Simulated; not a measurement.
**What DFT gives for InCBr₃**

```
CELL_PARAMETERS angstrom
5.12292 0.00000 0.00000
0.00000 5.12292 0.00000
0.00000 0.00000 5.12292
ATOMIC_POSITIONS crystal
C 0.50000 0.50000 0.50000
Br 0.50000 0.50000 0.00000
Br 0.00000 0.50000 0.50000
Br 0.50000 0.00000 0.50000
In 0.00000 0.00000 0.00000
```

Method: r2SCAN, no spin polarisation; PAW, plane waves to 500 eV, 5×5×5 Γ-centred mesh, cold occupations (width 0.0291 eV), atoms fixed.

Question: Is the cell too large or too small?

Answer: The pressure is -3.9 GPa (compression positive), so with the atoms held at these fractions the cell would first shrink.

Question: Describe some of the short contacts.

Answer: C–Br at 2.56 Å: least valence density 0.30 e/Å³ and ELF 0.41 there. In–Br at 3.62 Å: least valence density 0.06 e/Å³ and ELF 0.07 there, a closed-shell (ionic or weak) contact. These are pseudo-fields; inside the PAW spheres they differ from the all-electron ones.

Question: Are the atoms at rest?

Answer: The forces vanish by the symmetry of the sites.

Question: Is there a gap, and of what kind?

Answer: The gap is 0.18 eV, indirect (the least direct gap found is 0.31 eV). A semilocal functional usually gives too small a gap.

Origin: a known structure type with other elements, at an estimated volume, so it need not be a known compound. Caveats: the mesh misses a band edge that the path finds.

Timing: the run behind this (5 atoms in its input) took 66 s of wall time on one thread (processor not recorded). The program was a development build.
